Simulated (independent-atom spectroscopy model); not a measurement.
# X-ray reflectivity of Pt / Rh / In / SiO₂

Model calculation of the specular X-ray reflectivity by Parratt recursion with Névot-Croce roughness and Henke factors; no beam divergence or background; θ is the grazing angle of incidence, not 2θ. Photon energy 8047.8 eV; layers from the top.

```csv
layer,density (g/cm³),thickness (nm),roughness of its top (nm)
Pt,20.6,17.9,0.52
Rh,10.84,2.52,0.54
In,6.26,11.8,0.41
SiO₂,2.2,substrate,0.55
```

(θ (°), log₁₀ R): (0.080, -0.01), (0.110, -0.02), (0.140, -0.02), (0.170, -0.03), (0.200, -0.03), (0.230, -0.04), (0.260, -0.05), (0.290, -0.05), (0.320, -0.06), (0.350, -0.07), (0.380, -0.08), (0.410, -0.09), (0.440, -0.11), (0.470, -0.13), (0.500, -0.15), (0.530, -0.20), (0.560, -0.30), (0.590, -0.52), (0.620, -0.84), (0.650, -0.91), (0.680, -0.97), (0.710, -1.24), (0.740, -1.59), (0.770, -1.54), (0.800, -1.49), (0.830, -1.62), (0.860, -1.78), (0.890, -1.88), (0.920, -2.03), (0.950, -2.23), (0.980, -2.19), (1.010, -2.11), (1.040, -2.18), (1.070, -2.34), (1.100, -2.44), (1.130, -2.51), (1.160, -2.71), (1.190, -2.92), (1.220, -2.74), (1.250, -2.55), (1.280, -2.57), (1.310, -2.79), (1.340, -3.13), (1.370, -3.34), (1.400, -3.32), (1.430, -3.22), (1.460, -3.05), (1.490, -2.94), (1.520, -3.00), (1.550, -3.29)

The reflectivity stays below one half from 0.59° on. Away from its ends the grid shows 4 minima deeper than 0.02 in log₁₀ R, and log₁₀ R is -3.3 at 1.55°.
